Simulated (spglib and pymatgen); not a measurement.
Film: Hg, I4/mmm (No. 139), a = b = 4.1394 Å, c = 3.6045 Å, α = β = γ = 90.00°.

Substrate: InP, F-43m (No. 216), a = b = c = 5.9039 Å, α = β = γ = 90.00°; face (110).

Problem. How well do low-index faces of Hg match InP (110)? Give a small common cell within about 3 % in length and 1 % in angle.

Solution. One answer among several that fit: lattice matching after Zur and McGill, cells up to 250 Å², about 3 % in length and 1 % in angle, strain as put on the film; geometry alone, chemistry at the interface ignored.

```csv
film face,film meshes,substrate meshes,area (Å²),side 1 (Å),side 2 (Å),angle (°),strain 1 (%),strain 2 (%)
(001),7,5,123.2,4.17,29.52,90.0,+0.9,+1.9
(100),5,3,73.9,4.17,17.71,90.0,+0.9,-1.7
(110),14,6,147.9,5.90,25.05,90.0,+0.9,-0.7
(101),22,10,246.5,4.17,59.04,90.0,+0.9,-2.2
```

InP: Structure: Materials Project mp-20351, relaxed with DFT.

The structure is the DFT-relaxed one (GGA, GGA+U or r2SCAN) of Materials Project entry mp-569289. Analysis: spglib and pymatgen, 0.01 Å.
